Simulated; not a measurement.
Here is the system:

Ti2Ga:
```xyz
6
Lattice="4.5304 0.0000 0.0000 -2.2652 3.9234 0.0000 0.0000 0.0000 5.4695" Properties=species:S:1:pos:R:3 pbc="T T T"
Ti     2.2652     1.3078     1.3674
Ti     0.0000     2.6156     4.1021
Ti     0.0000     0.0000     0.0000
Ti     0.0000     0.0000     2.7348
Ga     2.2652     1.3078     4.1021
Ga     0.0000     2.6156     1.3674
```

This is the PBE-relaxed structure.

Q: All from PBE (plane waves, PAW), unless another level is named. Give the density of states at the Fermi level.

A: 1.3 states/eV per atom (mean over ±0.08 eV).

Q: Give the formation energy from the elements (no fitted shifts).

A: -0.40 eV/atom.

Space group P6_3/mmc. The workflow started from a Materials Project entry (that database holds measured and hypothetical structures alike); the Crystallography Open Database files this formula in space group No. 194, but the cells were not matched. Its standing as an ambient phase is unchecked. Symmetry was held in the PBE relaxation; its stability against distortions is not shown here. No spin polarisation was allowed. The references are the lowest solids computed at this level, not always the standard phases. Spin–orbit coupling is left out wherever it is not named.

Potentials: the later of the program's two PAW sets.
